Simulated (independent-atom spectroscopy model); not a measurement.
Simulated without chemical shifts from Dirac-Slater cross sections, dipole angular factors and TPP-2M paths; analyser transmission is flat. The TPP-2M gap parameter is set to 0, which shortens the paths if the solid is an insulator. At this photon energy non-dipole terms are ignored and TPP-2M is extrapolated. Listed are full shells bound by more than 14 eV, with kinetic energy above 150 eV and area above 1 % of the strongest (a doublet is listed only if both partners pass the cuts on binding and kinetic energy, and then whole if its stronger partner passes 1 %); Auger lines and the 2s levels of N, O and F are left out, and shallow levels are bands in real solids. Conditions: photon energy 5414.7 eV, 54.7° between source and analyser; density 7.751 g/cm³.

Q: Every element of the compound shows at least one peak. Which elements are present, and in what ratio?

| binding energy (eV) | relative intensity |
| --- | --- |
| 32.1 | 2.5 |
| 33.3 | 1.8 |
| 37.2 | 4.4 |
| 66.3 | 6.6 |
| 95.6 | 12.4 |
| 153.2 | 5.3 |
| 512.1 | 22.0 |
| 519.8 | 11.6 |
| 528.2 | 16.8 |
| 537.5 | 12.0 |
| 626.7 | 43.5 |
| 766.4 | 39.3 |
| 812.7 | 21.6 |
| 940.0 | 21.9 |
| 4132.0 | 100.0 |
| 4380.0 | 47.4 |
| 4698.0 | 23.3 |

In this model the signal per atom, relative to the largest, is 1.00 for the peak at 4132.0, 0.145 for the peak at 626.7.

A: V₃Sb. Assignments: 32.1 Sb 4d5/2, 33.3 Sb 4d3/2, 37.2 V 3p, 66.3 V 3s, 95.6 Sb 4p, 153.2 Sb 4s, 512.1 V 2p3/2, 519.8 V 2p1/2, 528.2 Sb 3d5/2, 537.5 Sb 3d3/2, 626.7 V 2s, 766.4 Sb 3p3/2, 812.7 Sb 3p1/2, 940.0 Sb 3s, 4132.0 Sb 2p3/2, 4380.0 Sb 2p1/2, 4698.0 Sb 2s. Intensity over signal per atom gives Sb 100.0/1.00 ≈ 100, V 43.5/0.145 ≈ 300, in the ratio 1 : 3.
